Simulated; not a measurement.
Formation energies at 0 K from PBE in a plane-wave PAW code, against the elements in the same set-up, with no fitted corrections:

| phase | ΔH_f (eV/atom) |
|---|---|
| LaTl, CsCl type | -0.427 |
| La3Tl, Cu3Au type | -0.240 |

Task: Is LaTl3, Cu3Au type stable against these phases and the elements? Estimate its formation energy too.

Result: Its ΔH_f is -0.348 eV/atom. The lowest competing mixture is 0.50 LaTl + 0.50 Tl (fractions of atoms) at -0.214 eV/atom, so it lies 134 meV/atom below it and is stable within this set. The full set behind this holds at least three quarters of the ordered compounds of these elements in the selection from the Crystallography Open Database that was checked; others could change the result.

Standing as an ambient phase not checked: LaTl3, Cu3Au type; LaTl, CsCl type; La3Tl, Cu3Au type. All cells were relaxed under the symmetry of their starts (and spin orders); stability against distortions was not tested throughout. Spin–orbit coupling is left out wherever it is not named.

Potentials: the later of the program's two PAW sets.

Formation energies count from the lowest solids of the elements computed at the same level, not from gases.
